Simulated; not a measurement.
Cr:
```yaml
crystal:
  lattice:
    - [2.95923, 0.00000, 0.00000]
    - [0.00000, 2.95923, 0.00000]
    - [0.00000, 0.00000, 2.95923]
  atoms:
    - { symbol: Cr, position: [0.00000, 0.00000, 0.00000] }
    - { symbol: Cr, position: [0.50000, 0.50000, 0.50000] }
```

Relaxed with r²SCAN. The run started spin-polarised and ended antiferromagnetic, with opposite moments on the two atoms (absolute magnetisation 5.39 μB per cell).

Which orbitals make up the states near the Fermi level in plane-wave PAW r²SCAN?

Within 0.5 eV of the Fermi level: Cr 3d 80 %, Cr 4s 6 %, outside the projected shells 14 %. Projections are on Löwdin-orthogonalised atomic valence shells; empty p or d shells of many metals are not among them.

Tabulate the density of states.

States/eV per cell of 2 atoms, in 0.25 eV bins, energy from the Fermi level.

```
E (eV)  total  Cr 3d  Cr 4s  Cr 3p
------  -----  -----  -----  -----
-7.85    0.10   0.00   0.09   0.00
-7.60    0.12   0.00   0.12   0.00
-7.35    0.15   0.00   0.14   0.00
-7.10    0.17   0.01   0.16   0.00
-6.85    0.19   0.01   0.18   0.00
-6.60    0.22   0.01   0.19   0.01
-6.35    0.25   0.02   0.21   0.01
-6.10    0.28   0.03   0.23   0.01
-5.85    0.31   0.05   0.25   0.01
-5.60    0.36   0.07   0.27   0.01
-5.35    0.42   0.11   0.29   0.01
-5.10    0.51   0.17   0.32   0.01
-4.85    0.68   0.30   0.36   0.01
-4.60    1.23   0.81   0.39   0.01
-4.35    1.28   0.96   0.29   0.01
-4.10    1.68   1.42   0.24   0.01
-3.85    2.50   2.13   0.32   0.02
-3.60    3.07   2.78   0.24   0.03
-3.35    2.46   2.30   0.12   0.02
-3.10    2.58   2.48   0.06   0.02
-2.85    3.51   3.39   0.06   0.02
-2.60    3.83   3.73   0.06   0.01
-2.35    3.66   3.55   0.06   0.01
-2.10    4.18   3.97   0.14   0.02
-1.85    5.13   4.73   0.30   0.02
-1.60    3.38   2.95   0.31   0.02
-1.35    2.97   2.55   0.27   0.02
-1.10    1.35   0.97   0.21   0.01
-0.85    0.63   0.38   0.12   0.00
-0.60    0.38   0.20   0.08   0.00
-0.35    0.22   0.10   0.04   0.00
-0.10    0.18   0.09   0.02   0.00
0.15     0.22   0.19   0.00   0.00
0.40     0.76   0.74   0.00   0.00
0.65     1.60   1.49   0.04   0.00
0.90     3.55   3.25   0.21   0.00
1.15     4.48   4.16   0.18   0.01
1.40     4.93   4.61   0.14   0.01
1.65     5.56   5.07   0.28   0.01
1.90     2.92   2.74   0.13   0.00
2.15     1.93   1.82   0.08   0.00
2.40     1.61   1.51   0.08   0.00
2.65     3.21   3.10   0.09   0.00
2.90     4.84   4.70   0.10   0.00
3.15     2.10   1.96   0.10   0.00
3.40     0.55   0.39   0.10   0.00
3.65     0.89   0.55   0.24   0.00
3.90     1.06   0.58   0.34   0.00
4.15     0.88   0.42   0.30   0.00
4.40     0.78   0.32   0.27   0.00
4.65     0.71   0.25   0.25   0.00
```

Space group Im-3m (bcc (W type)). Symmetry was held in the r²SCAN relaxation, as lowered by the spin order. Spin order of the final state: antiferromagnetic, chosen from 4 collinear starts compared on coarse meshes (ties went to the first, and starts can fall back to one state), not a proven ground state. Textbook magnetic order: a spin-density-wave antiferromagnet. Other orbital occupations within this spin state were not tried.

Potentials: the later of the program's two PAW sets.
